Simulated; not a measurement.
**TiGe4 and its competing phases**

All numbers below come from an electronic-structure code, DFT PBE, scalar-relativistic, plane waves, PAW. Settings: cutoff 420 eV, Γ-centred meshes spaced at most about 0.3 Å⁻¹, and about 0.25 Å⁻¹ or finer for metals (2π included), Gaussian smearing. No spin polarisation.

Energies over the elements count from the elements' standard structures at the same level, with no fitted energy shifts.

Temperature and zero-point effects are left out.

The competitors are the elements and 6 reference phases of this chemical system (from databases or known types: Ti3Ge, Ti5Ge3, Ti5Ge4, Ti6Ge5, TiGe, TiGe2), relaxed at the same level; other known phases may be missing.

The candidate was reached from: SnI4 type (P-43m).

```
Ti Ge
1.0
     4.78484    0.00000    0.00000
     0.00000    4.78484    0.00000
     0.00000    0.00000    4.78484
Ti Ge
1 4
Cartesian
  0.0000 0.0000 0.0000
  1.4707 1.4707 1.4707
  3.3141 3.3141 1.4707
  1.4707 3.3141 3.3141
  3.3141 1.4707 3.3141
```

Question: Is it stable, and against what?

Answer: Not stable. Its formation energy is 0.458 eV/atom. The lowest competing mixture at this composition is this:

```json
{"phase": "Ge", "space group": "-", "source": "element", "share of atoms": "0.4000", "ΔE_f (eV/atom)": "-0.0032"}
{"phase": "TiGe2", "space group": "Fddd (No. 70)", "source": "COD", "share of atoms": "0.6000", "ΔE_f (eV/atom)": "-0.424"}
```

The lowest database cell of Ge (-0.0032) lies slightly below the reference, hence the non-zero entry.

The mixture lies at -0.256 eV/atom, and the candidate lies 0.71 eV/atom above it. The candidate matches no cell in the subsets of the Crystallography Open Database and the Materials Project at hand. A phase this far over the hull is unlikely to be made. It holds Ge–Ge units of three or more atoms (shortest 2.61 Å).
